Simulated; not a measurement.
Nb (bcc (W type) or slightly distorted from it to R-3m) at seven volumes, DFT-PBEsol with PAW potentials, shape and atoms relaxed at each. One row is withheld.

| V (Å³/atom) | P (GPa) |
|---|---|
| 15.941 | 19.98 |
| 16.467 | 12.42 |
| 16.992 | 5.84 |
| 17.518 | 0.00 |
| 18.043 | -5.01 |
| 18.569 | -9.42 |
| 19.094 | ? |

Task: Fit the shown pressures and predict the withheld one.

Result: Third-order Birch–Murnaghan: P = (3/2)B₀(x^(7/2) − x^(5/2))[1 + (3/4)(B′ − 4)(x − 1)] with x = (V₀/V)^(2/3). Least squares on the six rows gives V₀ = 17.521 Å³/atom, B₀ = 179.7 GPa, B′ = 3.47. At V = 19.094, x = 0.9443 and P = -13.30 GPa. The run itself gave -13.28 GPa.

The cell lies within 0.15 Å of space group Im-3m (bcc (W type)), so the lower symmetry may be a remainder of the relaxation. The shape isn't the same at all volumes: from 16.467 to 17.518 Å³/atom the cell stayed slightly flattened along the threefold axis, and at the others it is bcc or almost exactly so. The fit treats them all as one phase. The cell was relaxed with PBEsol under the symmetry of its start. The run is not spin-polarised.

Potentials: the earlier of the program's two PAW sets. The files were generated under PBE; for other functionals the program regenerates the frozen cores, and for LDA and PBEsol the local potential too.
